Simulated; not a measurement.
**PaPd3 (BiF3-type structure)**

Computed with an electronic-structure code (plane waves, PAW, 420 eV cutoff): PBEsol, scalar-relativistic, collinear spin, Γ-centred 8×8×8 mesh, 0.05 eV Gaussian smearing. The datasets are the program's generated set soft_2.

```
Pa Pd
1.0
     0.00000    3.28083    3.28083
     3.28083    0.00000    3.28083
     3.28083    3.28083    0.00000
Pa Pd
1 3
Cartesian
  0.0000 0.0000 0.0000
  3.2808 3.2808 3.2808
  1.6404 1.6404 1.6404
  4.9212 4.9212 4.9212
```

The structure was built from a prototype; whether the compound forms in it isn't claimed.

Magnetic state: non-magnetic, site spin moments none.

Problem. Which orbitals carry the states at the Fermi level, and how many states are there?

Solution. Within 0.1 eV of it: Pa 5f 52 %, Pa 6d 29 %, Pd 4d 18 % (shares among the projected shells; no valence p shell of Pa is among them; no valence p shell of Pd is among them). The density of states at the Fermi level is about 5.4 states/eV per cell, averaged over 0.3 eV.

Density of states (tetrahedra, averaged over 0.4 eV; states/eV per cell of 4 atoms; energy in eV from the Fermi level; projections on Löwdin-orthogonalised atomic orbitals, summed over sites):

| E | total | Pd 4d up | Pd 4d down | Pa 5f down | Pa 5f up | Pa 6d up |
| --- | --- | --- | --- | --- | --- | --- |
| -6.45 | 0.2 | 0.0 | 0.0 | 0.0 | 0.0 | 0.0 |
| -6.05 | 0.3 | 0.0 | 0.0 | 0.0 | 0.0 | 0.0 |
| -5.65 | 1.9 | 0.5 | 0.5 | 0.0 | 0.0 | 0.2 |
| -5.25 | 7.0 | 2.4 | 2.4 | 0.1 | 0.1 | 0.7 |
| -4.85 | 7.3 | 2.9 | 2.9 | 0.1 | 0.1 | 0.4 |
| -4.45 | 11.2 | 4.8 | 4.8 | 0.1 | 0.1 | 0.5 |
| -4.05 | 9.1 | 3.9 | 3.9 | 0.1 | 0.1 | 0.4 |
| -3.65 | 8.6 | 3.7 | 3.7 | 0.2 | 0.2 | 0.2 |
| -3.25 | 5.7 | 2.3 | 2.3 | 0.1 | 0.1 | 0.2 |
| -2.85 | 5.3 | 2.3 | 2.3 | 0.1 | 0.1 | 0.1 |
| -2.45 | 5.9 | 2.7 | 2.7 | 0.1 | 0.1 | 0.1 |
| -2.05 | 13.6 | 6.3 | 6.3 | 0.2 | 0.2 | 0.2 |
| -1.65 | 3.3 | 1.4 | 1.4 | 0.1 | 0.1 | 0.1 |
| -1.25 | 0.5 | 0.1 | 0.1 | 0.0 | 0.0 | 0.1 |
| -0.85 | 2.8 | 0.4 | 0.4 | 0.1 | 0.1 | 0.5 |
| -0.45 | 2.0 | 0.2 | 0.2 | 0.3 | 0.3 | 0.3 |
| -0.05 | 5.0 | 0.4 | 0.4 | 1.1 | 1.1 | 0.7 |
| 0.35 | 7.3 | 0.3 | 0.3 | 2.6 | 2.6 | 0.5 |
| 0.75 | 12.9 | 0.4 | 0.4 | 5.5 | 5.5 | 0.4 |
| 1.15 | 13.8 | 0.7 | 0.7 | 5.3 | 5.3 | 0.6 |
| 1.55 | 4.2 | 0.3 | 0.3 | 0.9 | 0.9 | 0.7 |
| 1.95 | 1.9 | 0.2 | 0.2 | 0.2 | 0.2 | 0.5 |
| 2.35 | 0.8 | 0.1 | 0.1 | 0.1 | 0.1 | 0.2 |
| 2.75 | 1.4 | 0.1 | 0.1 | 0.1 | 0.1 | 0.3 |
| 3.15 | 2.2 | 0.2 | 0.2 | 0.0 | 0.0 | 0.6 |
| 3.55 | 2.3 | 0.2 | 0.2 | 0.0 | 0.0 | 0.7 |
| 3.95 | 3.9 | 0.3 | 0.3 | 0.0 | 0.0 | 1.4 |

With 67 valence electrons in the calculation's cell and no magnetic order, the bands, two electrons each, can't all be full or empty: band theory demands a metal. (Only strong correlation, outside this picture, could make a Mott insulator of it.)

Spin–orbit coupling, which matters for such heavy elements, is left out. The starting moments died out; a magnetic state reached from other starts isn't excluded.

Run time: the run behind this (4 atoms in its input, 2 SCF iterations) took 25 s (wall time) on 4 threads (processor not recorded). The program was a development build.
